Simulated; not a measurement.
In plane-wave PAW r²SCAN, CoPtW in the trigonal phase (P3m1; Co on 1a, Pt on 1b, W on 1c) relaxes to a = 2.740 Å, c = 6.549 Å. Co has 12 nearest neighbours from 2.62 Å (cuboctahedral); Pt has 12 nearest neighbours from 2.69 Å (cuboctahedral); W has 12 nearest neighbours from 2.62 Å (cuboctahedral). Its formation energy from the elements is 0.14 eV/atom, with no fitted shifts.

Electronic character: metallic (no gap). The magnetic state found is ferromagnetic. The net moment is 0.50 μB per atom.

Bader charges are Co +0.06, Pt -0.52, W +0.46 e.

The start of the workflow was typed in or built on a structure type; neither database checked (COD, Materials Project) lists it. Its standing as an ambient phase is unchecked. Symmetry was held in the r²SCAN relaxation; its stability against distortions is not shown here. Spin order of the final state: ferromagnetic, the only order run, not a proven ground state. Other orbital occupations within this spin state were not tried. For itinerant 3d metals, meta-GGAs of the SCAN family and hybrids are commonly reported to give too large moments. Axis ratios of metals converge slowly with the k-mesh, so a and c are less sure than the volume. The references are the lowest solids computed at this level, not always the standard phases. Scalar-relativistic: spin–orbit coupling is off unless named, which matters more the heavier the elements.

Potentials: the later of the program's two PAW sets.
